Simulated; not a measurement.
CmC (rocksalt structure)

Level of theory: DFT, PBE+U (U_eff = 4 eV on Cm 5f), scalar-relativistic, collinear spin; plane waves to 420 eV with PAW datasets, 10×10×10 k-mesh, Gaussian smearing of 0.05 eV; PAW files: the program's generated set soft_2.

```
CELL_PARAMETERS angstrom
0.00000 2.59933 2.59933
2.59933 0.00000 2.59933
2.59933 2.59933 0.00000
ATOMIC_POSITIONS crystal
Cm 0.50000 0.50000 0.50000
C 0.00000 0.00000 0.00000
```

The cell came from substitution into a structure type; whether the compound takes it is for experiment to say.

Magnetic state: ferromagnetic, site spin moments Cm 6.56; C -0.32 μB.

The run above is the reference. The same cell was run again with other input settings; several of them aren't fit for production, so the rows show the settings' effect and aren't properties of the material.

| keys changed | outcome | ΔE (meV/atom) | P (GPa) | gap on the mesh (eV) | cell moment (μB) | largest force component (eV/Å) | SCF iterations | rough core-seconds | new warnings |
| --- | --- | --- | --- | --- | --- | --- | --- | --- | --- |
| none (reference) | converged | 0.0 | 0.0 | metal | 6.72 | 0.000 | – | – | – |
| scf.convergence.dr2_threshold: 1e-05; accuracy: "low" | converged | 0.0 | 0.0 | metal | 6.72 | 0.000 | 10 | 16 | force scf threshold loose; given moment on shells; stress scf threshold loose |
| scf.convergence.dr2_threshold: 1e-11 | converged | 0.0 | 0.0 | metal | 6.72 | 0.000 | 14 | 13 | given moment on shells |

These changes also left energy (to 0.1 meV/atom), pressure, gap, moment and forces as in the reference: scf.algorithm: "density_mixing"; scf.lower_state_search: "standard" | scf.eigensolver.kind: "davidson"; basis.precision: "f64".

ΔE is the energy with the smearing extrapolated to zero. It is left out where the change alters the Hamiltonian or the spin treatment. The varied runs start from atomic densities (corrected by the program's trained start where that serves), with the default search for lower states unless a row changes it, while the reference went on from a saved state, so a magnet may end in another state whatever the setting.

Q: What happens with these changes: hamiltonian.hubbard: {"sites": [{"species": "Cm", "l": "f", "u_eff": 4.0}]} → {"sites": [{"species": "Cm", "l": "f", "u_eff": 1.0}], "double_counting": "fll"}; basis.ecutrho_ratio: 4 → 6?

A: outcome converged, P (GPa) -4.4, gap on the mesh (eV) metal, cell moment (μB) 6.20, largest force component (eV/Å) 0.000, SCF iterations 11, rough core-seconds 12, new warnings given moment on shells.

Q: What happens with these changes: scf.occupations.width: 0.05 → null; scf.occupations.method: "gaussian" → "tetrahedron"?

A: outcome converged, ΔE (meV/atom) -0.5, P (GPa) -0.1, gap on the mesh (eV) metal, cell moment (μB) 6.70, largest force component (eV/Å) 0.000, SCF iterations 16, rough core-seconds 16, new warnings band table not solved further; tetrahedron derivatives may miss energy slope.

3 further runs (cut off, refused for memory, with changed atoms or starts, or in doubt) are left out.

Of the reference: For elements this heavy, spin–orbit coupling would shift levels and gaps; it isn't included here. The run wasn't fully tested for a lower electronic state. Site moments are of spin, integrated over atomic spheres.

Hardware used for the timed runs behind this: 2 threads of Arm Neoverse N1. The hosts were shared with other jobs. The program was a development build.
